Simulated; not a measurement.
MgTe (zinc blende, space group No. 216) at seven volumes, PBE in a plane-wave PAW code, scaled uniformly. One row is withheld.

```csv
V (Å³/atom),P (GPa),gap on the k-mesh (eV)
31.369,3.89,2.76
32.403,2.39,2.61
33.437,1.10,2.46
34.471,0.00,2.33
35.505,-0.94,2.20
36.539,?,?
37.573,-2.44,1.97
```

Problem. Fit the shown pressures and predict the withheld one.

Solution. P = (3/2)B₀(x^(7/2) − x^(5/2))[1 + (3/4)(B′ − 4)(x − 1)] with x = (V₀/V)^(2/3). Least squares on the six rows gives V₀ = 34.473 Å³/atom, B₀ = 33.9 GPa, B′ = 4.16. At V = 36.539, x = 0.9619 and P = -1.75 GPa. The run itself gave -1.75 GPa.

Problem. Do the same for the gap.

Solution. A parabola in y = ln(V/V₀) gives E_g = 2.33 + (-4.4)y + (2)y² eV; at y = 0.0582 that is 2.08 eV. The run gave 2.08 eV.

Space group F-43m (zinc blende). The PBE relaxation kept the symmetry of its start. Spin–orbit coupling is left out wherever it is not named.

Potentials: the later of the program's two PAW sets.
